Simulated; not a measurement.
The relaxed structure here is a generated cell of Pt: the first start was made by placing the elements on the sites of a structure type, and the end was not matched to a known phase here, so it may be hypothetical. Known forms of Pt include space group No. 225.

One stationary structure of Pt. Space group R-3m (No. 166). These are r2SCAN (plane waves to 500 eV, PAW, scalar-relativistic) values and carry that method's errors.

Space group R-3m, hexagonal axes (No. 166); a = b = 2.719 Å, c = 14.888 Å, α = β = 90.00°, γ = 120.00°

| atom | site | symmetry | x | y | z |
|---|---|---|---|---|---|
| Pt | 6c | 3m | 0.0000 | 0.0000 | 0.0871 |
(The calculation used a cell of 2 atoms; values per cell refer to that cell.)

For Pt, the volume per atom is 15.89 Å³ and the density is 20.39 g/cm³. The band gap is no gap (metallic) and the density of states at the Fermi level comes out as about 1.1 states/eV/atom (0.05 eV Fermi–Dirac broadening, 20×20×20 k-mesh). The shortest distances is Pt–Pt 2.59 Å and the k-mesh comes out as 20×20×20.

The calculation was run without spin polarisation, so it does not test for magnetic moments.

The run could not lose the symmetry of its start: the end is stationary, and may be a saddle point rather than a minimum.
